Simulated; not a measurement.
WC-type CmC

Computed with an electronic-structure code (plane waves, PAW, 500 eV cutoff): r²SCAN, scalar-relativistic, collinear spin, 12×12×10 k-mesh, Gaussian smearing of 0.05 eV; PAW files: the program's generated set soft_2.

```cif
data_structure
_symmetry_space_group_name_H-M 'P 1'
_symmetry_Int_Tables_number 1
_cell_length_a 3.4834
_cell_length_b 3.4834
_cell_length_c 3.1818
_cell_angle_alpha 90.000
_cell_angle_beta 90.000
_cell_angle_gamma 120.000
_cell_volume 33.44
loop_
_atom_site_label
_atom_site_type_symbol
_atom_site_fract_x
_atom_site_fract_y
_atom_site_fract_z
_atom_site_occupancy
Cm1 Cm 0.00000 0.00000 0.00000 1
C1 C 0.66667 0.33333 0.50000 1
```

The cell came from substitution into a structure type; no database entry of this phase was matched, which doesn't show that none exists.

The geometry is fixed. Moments are started on Cm in several ways. q is the propagation vector of an order in a doubled cell, in units of this cell's reciprocal vectors; doubled cells take an equivalent mesh or are counted from a ferromagnetic run in the same cell, unless said otherwise. Energies count from the first row, the state in which the cell was relaxed.

The starts:
- ferromagnetic
- no spin polarisation
- antiparallel, q = (0, 0, 1/2)
- antiparallel, q = (0, 1/2, 0)

Q: Which start ends lowest?

A: Lowest: ferromagnetic.

| start | largest typed moment (μB) | ΔE (meV/atom) | gap on the mesh (eV) | P (GPa) | final spin moments (μB) |
| --- | --- | --- | --- | --- | --- |
| ferromagnetic | 6.98 | 0.0 | metal | 0.0 | Cm 6.36; C -0.75 |
| no spin polarisation | 0.00 | 2556.9 | metal | -13.5 | none |
| antiparallel, q = (0, 0, 1/2) | 6.00* | 124.5 | metal | 0.5 | Cm 6.41, -6.41 |
| antiparallel, q = (0, 1/2, 0) | 6.00* | 93.3 | metal | 0.5 | Cm 6.42, -6.42; C -0.41, 0.41 |

A star marks runs that didn't start from the typed moments alone: the program put its own moment for the open shell in their place.

The program noted a lower state or an instability beside: antiparallel, q = (0, 0, 1/2); antiparallel, q = (0, 1/2, 0). The lower rows of the table may be what it saw.

The moments on the other atoms differ between rows, so the energies hold more than the order of the magnetic atoms.

The atoms aren't at rest in: antiparallel, q = (0, 1/2, 0) (forces up to 0.48 eV/Å), so relaxing would lower that row.

The cell was relaxed in the state of the first row, and its shape doesn't suit: antiparallel, q = (0, 0, 1/2) (uneven stress of 3.2 GPa); antiparallel, q = (0, 1/2, 0) (uneven stress of 1.1 GPa).

The row without spin polarisation prices the pairing of the open shell's electrons, not a magnetic ordering energy.

Only orders that fit these small cells were tried, so the real crystal's order may be another.

Without a U the 5f levels of Cm lie too near the Fermi level, so their share of the states there, and what hangs on it, is overstated. Spin–orbit coupling, which matters for such heavy elements, is left out. Site moments are of spin, integrated over atomic spheres.

The open shells may stand above their lowest state.

Cost: 6 of the runs behind this (inputs of 2 to 4 atoms) took 35 s to 1.7 min of wall time each (median 58 s), on 2 threads (processor not recorded). For example: r2SCAN fixed-volume relaxation (2 atoms), 60 s; r2SCAN single point (4 runs, 2 to 4 atoms), 35 s to 1.7 min each. Launch command: `dft run input.yaml --threads 2 --pin off --max-ram 3072MiB --backend cpu --events-out ev --progress --plain --runs-dir out`. Each time covers all that its run computed. The program was a development build.
